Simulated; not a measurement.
MgSe (rock salt), relaxed with HSE06 (plane waves, PAW): a = b = c = 5.4655 Å, α = β = γ = 90.00°.

| Property | Result |
|---|---|
| gap (eV) | 2.66 |
| B₀ by P(V) fit (GPa) | 66.2 |

Q: The same phase is relaxed and computed with PBEsol in the same code. What are the cell and these values now?

A: a = b = c = 5.4496 Å, α = β = γ = 90.00°.

- gap (eV): 1.78
- B₀ by P(V) fit (GPa): 64.7

All cells were relaxed under the symmetry of their starts (and spin orders); stability against distortions was not tested throughout. Scalar-relativistic: spin–orbit coupling is off unless named, which matters more the heavier the elements.

Potentials: the later of the program's two PAW sets.

The program is a plane-wave DFT code.
